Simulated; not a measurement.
Relaxed-ion elastic tensor of Sr3BiN (anti-perovskite, Pm-3m) in GPa (Voigt order), plane-wave PAW PBEsol; density 5.83 g/cm³, 27.66 Å³ per atom.

|  | 1 | 2 | 3 | 4 | 5 | 6 |
|---|---|---|---|---|---|---|
| 1 | 104 | 19.8 | 19.8 | 0.0 | 0.0 | 0.0 |
| 2 | 19.8 | 104 | 19.8 | 0.0 | 0.0 | 0.0 |
| 3 | 19.8 | 19.8 | 104 | 0.0 | 0.0 | 0.0 |
| 4 | 0.0 | 0.0 | 0.0 | 38.6 | 0.0 | 0.0 |
| 5 | 0.0 | 0.0 | 0.0 | 0.0 | 38.6 | 0.0 |
| 6 | 0.0 | 0.0 | 0.0 | 0.0 | 0.0 | 38.6 |

Question: Is the crystal mechanically stable?

Answer: Yes: the smallest eigenvalue of C is 38.6 GPa.

Question: Work out the Voigt, Reuss and Hill averages.

Answer: K_V = 47.8, K_R = 47.8, K_H = 47.8; G_V = 39.9, G_R = 39.9, G_H = 39.9 GPa.

Question: Give Young's modulus, Poisson's ratio, Pugh's ratio and the universal anisotropy index.

Answer: E = 9KG/(3K + G) = 93.6 GPa; ν = 0.17; K/G = 1.20 (brittle by the Pugh limit of 1.75); A_U = 5G_V/G_R + K_V/K_R − 6 = 0.01.

Question: Estimate the sound speeds and the Debye temperature.

Answer: v_l = √((K + 4G/3)/ρ) = 4160 m/s, v_t = √(G/ρ) = 2620 m/s, mean 2880 m/s; Θ = (h/k)(3n/4πV)^(1/3) v_m = 283 K.

Question: Give the Zener ratio and Young's modulus along [100], [110] and [111].

Answer: A = 2C44/(C11 − C12) = 0.92; 1/E = S11 − 2(S11 − S12 − S44/2)Γ with Γ = 0, 1/4, 1/3 gives 97.3, 92.7, 91.3 GPa.

Question: Solve the Christoffel equation for the three sound speeds along [100], [110], [111].

Answer: Eigenvalues of C_ijkl n_j n_l equal ρv². In km/s, slowest first: [100] 2.57, 2.57, 4.21; [110] 2.57, 2.68, 4.15; [111] 2.65, 2.65, 4.12.

The first step of the workflow began from a Materials Project structure, measured or hypothetical; the Crystallography Open Database copy checked does not list it. Its standing as an ambient phase is unchecked. The cell was relaxed with PBEsol under the symmetry of its start; whether a distortion lowers the energy is not shown. Scalar-relativistic: spin–orbit coupling is off unless named, which matters more the heavier the elements.

Potentials: the later of the program's two PAW sets.
